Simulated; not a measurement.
ZrCl4:
```
CELL_PARAMETERS angstrom
      6.14406     0.00000     0.00000
      0.00000     7.14622     0.00000
     -1.99611     0.00000     5.73754
ATOMIC_POSITIONS crystal
  Zr 0.00000 0.83110 0.75000
  Zr 0.00000 0.16890 0.25000
  Cl 0.73711 0.37299 0.00951
  Cl 0.26289 0.62701 0.99049
  Cl 0.26289 0.37299 0.49049
  Cl 0.73711 0.62701 0.50951
  Cl 0.23458 0.88938 0.49596
  Cl 0.76542 0.11062 0.50404
  Cl 0.76542 0.88938 0.00404
  Cl 0.23458 0.11062 0.99596
```

Cartesian axes are those of the cell as given.

### Question
Give the high-frequency dielectric tensor and the Born effective charge tensors of the independent atoms from DFPT, DFT-LDA with PAW potentials.

### Answer

ε∞:
```
 3.55   0.00  -0.01
 0.00   3.75   0.00
-0.01   0.00   4.04
```
Z* of atom 1 (Zr), rows: field, columns: displacement, in e:
```
 3.38   0.00  -0.19
 0.00   4.02   0.00
-0.21   0.00   4.92
```
Z* of atom 3 (Cl), rows: field, columns: displacement, in e:
```
-0.70   0.48  -0.40
 0.56  -1.11   0.65
-0.45   0.59  -1.03
```
Z* of atom 7 (Cl), rows: field, columns: displacement, in e:
```
-0.99  -0.07   0.50
-0.07  -0.90   0.62
 0.55   0.75  -1.43
```

Space group P2/c. The first step of the workflow began from a Materials Project structure, measured or hypothetical; the Crystallography Open Database files this formula in space group No. 13, but the cells were not matched. Whether it is the stable phase at ambient conditions was not checked. The LDA relaxation kept the symmetry of its start; whether a distortion lowers the energy is not shown. The run is not spin-polarised. A crystal of weakly bound chains computed without a dispersion correction: the cell and the soft elastic constants depend strongly on that. Scalar-relativistic: spin–orbit coupling is off unless named, which matters more the heavier the elements.

Potentials: the later of the program's two PAW sets.
